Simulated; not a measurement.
An input:

Input:
```yaml
crystal:
  lattice:
    - [4.1576476663, 0.0, 0.0]
    - [0.0, 4.1576476663, 0.0]
    - [0.0, 0.0, 4.1576476663]
  atoms:
    - { symbol: Ag, position: [0.0, 0.5, 0.5] }
    - { symbol: Ag, position: [0.5, 0.5, 0.0] }
    - { symbol: Ag, position: [0.5, 0.0, 0.5] }
    - { symbol: Sc, position: [0.0, 0.0, 0.0] }
kpoints:
  mp_grid: { grid: [7, 7, 7] }
  band_path:
    path:
      - [[0.0, 0.0, 0.0], [0.0, 0.5, 0.0], [0.5, 0.5, 0.0], [0.0, 0.0, 0.0], [0.5, 0.5, 0.5], [0.0, 0.5, 0.0]]  # Γ-X-M-Γ-R-X
      - [[0.5, 0.5, 0.5], [0.5, 0.5, 0.0]]  # R-M
    npoints: 12
basis: { xc_grid: 2 }
hamiltonian:
  xc: pbesol
  pseudopotentials: { paw: { folder: ./paw }, kind: paw_fr }
magnetization: { noncollinear: true, spin_orbit: true }
scf:
  n_extra_bands: 12
  convergence: { dr2_threshold: 0.0000000001 }
  occupations: { method: gaussian, width: 0.05 }
output: { eigenvalues: true }
```

Task: How many symmetry operations and irreducible k-points will the run report?

Result: 48 operations, 20 of 343 k-points.

Task: With a cutoff of 420 eV, how many plane waves at Γ?

Result: 1365.

It took around 2.1 core-minutes (rough) on shared server cores.

Space group Pm-3m (Cu3Au type). The start of the workflow was typed in or built on a structure type; neither database checked (COD, Materials Project) lists it. Whether it is the stable phase at ambient conditions was not checked. The cell was relaxed with PBEsol under the symmetry of its start; of distortions, only those at the zone centre were tested. No spin polarisation was allowed.

Potentials: the earlier of the program's two PAW sets. The files were generated under PBE; for other functionals the program regenerates the frozen cores, and for LDA and PBEsol the local potential too.

The program is a plane-wave DFT code.
